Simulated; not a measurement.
Data:

ScCuO$_{2}$:
```
CELL_PARAMETERS angstrom
      1.62188     0.93639     5.71517
     -1.62188     0.93639     5.71517
      0.00000    -1.87279     5.71517
ATOMIC_POSITIONS crystal
  Sc 0.50000 0.50000 0.50000
  Cu 0.00000 0.00000 0.00000
  O  0.89273 0.89273 0.89273
  O  0.10727 0.10727 0.10727
```

This is the PBE-relaxed structure.

### Question
All from PBE (plane waves, PAW), unless another level is named. Give the band gap.

### Answer
2.24 eV (direct).

### Question
Next, the electron effective mass?

### Answer
0.36, 1.0, 2.1 mₑ (principal values).

### Question
Give the formation energy from the elements (no fitted shifts).

### Answer
-227 kJ/mol-atom.

### Question
Predict the weight of the valence-edge state by species (Voronoi cells).

### Answer
Cu 86 %, O 13 %.

### Question
Give the weight of the conduction-edge state by species (Voronoi cells).

### Answer
Sc 48 %, Cu 30 %, O 23 %.

### Question
Give the valence-band maximum.

### Answer
at L.

Space group R-3m. The first step of the workflow began from a Materials Project structure, measured or hypothetical; the Crystallography Open Database files this formula in space group No. 166, but the cells were not matched. Its standing as an ambient phase is unchecked. The PBE relaxation kept the symmetry of its start; whether a distortion lowers the energy is not shown. The run is not spin-polarised. No Hubbard U is applied. The references are the lowest solids computed at this level, not always the standard phases (solids in place of the gases).

Potentials: the later of the program's two PAW sets.
